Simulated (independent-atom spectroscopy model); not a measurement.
**Cs₃HSe₂O₈: electron backscattering and penetration**

Material: Cs₃HSe₂O₈, density 4.195 g/cm³ (from a cell in the Crystallography Open Database). Monte Carlo simulation with 6000 electron tracks, free-atom Dirac elastic cross sections and the Joy-Luo stopping power; no straggling, secondaries or channelling.

Beam tilt 45° from the normal.

| beam (keV) | backscatter coefficient | mean exit energy / beam energy | depth holding 99 % of tracks (nm) | median deposition depth (nm) | radius holding 90 % of exits (nm) |
| --- | --- | --- | --- | --- | --- |
| 5 | 0.42 | 0.73 | 230 | 63 | 130 |
| 7 | 0.42 | 0.74 | 390 | 110 | 230 |
| 20 | 0.43 | 0.75 | 2100 | 590 | 1200 |

Run: 0.92 s of CPU time on 1 thread of Intel(R) Xeon(R) Processor @ 2.60GHz (shared host), peak memory 0.87 GiB.
